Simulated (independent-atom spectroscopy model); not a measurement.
Simulated ion backscattering from a thin film (Rutherford cross sections with L'Ecuyer screening, mean atomic weights, no energy loss or resonances); ideal resolution, and atoms about as light as the ion give no peak. Conditions: 0.3 MeV ¹H ions, scattering angle 170°.

Task: Which composition gives this spectrum?

```tsv
energy (keV)	relative intensity
264.8	53.0
280.3	100.0
```

In this model the signal per atom, relative to the largest, is 0.353 for the peak at 264.8, 1.00 for the peak at 280.3.

A. Co₉S₈
B. Co₂S
C. CoS₂
D. Co₂S₃

Result: D. Assignments: 264.8 S, 280.3 Co. Intensity over signal per atom gives S 53.0/0.353 ≈ 150, Co 100.0/1.00 ≈ 100, in the ratio 3 : 2.
